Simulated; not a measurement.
FeCo:
```
FeCo
1.0
    0.00000     2.79467     2.79467
    2.79467     0.00000     2.79467
    2.79467     2.79467     0.00000
Fe Co
2 2
Direct
  0.25000   0.25000   0.25000
  0.00000   0.00000   0.00000
  0.50000   0.50000   0.50000
  0.75000   0.75000   0.75000
```
Starting moments (μB, in the order of the atoms Fe Fe Co Co): 2.6 2.6 1.8 1.8.

Relaxed with PBEsol. Special points in fractions of this cell's reciprocal vectors: Γ (0.000, 0.000, 0.000); X (0.500, 0.000, 0.500); U (0.625, 0.250, 0.625); K (0.375, 0.375, 0.750); L (0.500, 0.500, 0.500); W (0.500, 0.250, 0.750).

Question: List the band energies nearest the Fermi level at these points for plane-wave PAW PBEsol.

Answer: In eV from the Fermi level; about four levels below and three above (degenerate sets whole), none deeper than 8.9 eV; … stands for higher levels left out; points with the same levels are listed once.

```
k                                  below                above
---  -----------------------------------  -------------------
Γ ↑        -1.22 -1.22 -0.51 -0.51 -0.51       8.15 8.15 8.15
X ↑              -0.20 -0.20 -0.11 -0.11                    …
U ↑              -1.19 -1.19 -0.66 -0.24       0.02 0.03 1.81
L ↑              -0.96 -0.96 -0.78 -0.33          6.54 6.54 …
W ↑              -0.07 -0.07 -0.06 -0.06                    …
Γ ↓  -2.50 -2.50 -2.50 -0.93 -0.93 -0.93  0.41 0.41 1.25 1.25
X ↓              -0.75 -0.75 -0.52 -0.52  0.08 0.08 0.11 0.11
U ↓        -1.31 -1.31 -1.28 -0.93 -0.26       0.04 0.11 0.60
L ↓        -2.23 -2.23 -1.80 -1.72 -1.72  0.46 0.46 0.61 0.61
W ↓              -1.47 -1.47 -1.43 -1.43  0.05 0.05 0.34 0.34
```

Space group Fd-3m. A made-up cell: these elements were put on the sites of a structure type; neither database checked (COD, Materials Project) lists it. It is not the phase usual at ambient conditions (space group No. 221). The PBEsol relaxation kept the symmetry of its start; whether a distortion lowers the energy is not shown. Magnetic state: ferromagnetic, chosen from 5 collinear starts compared on coarse meshes (ties went to the first, and starts can fall back to one state), not a proven ground state.

Potentials: the earlier of the program's two PAW sets. The files were generated under PBE; for other functionals the program regenerates the frozen cores, and for LDA and PBEsol the local potential too.
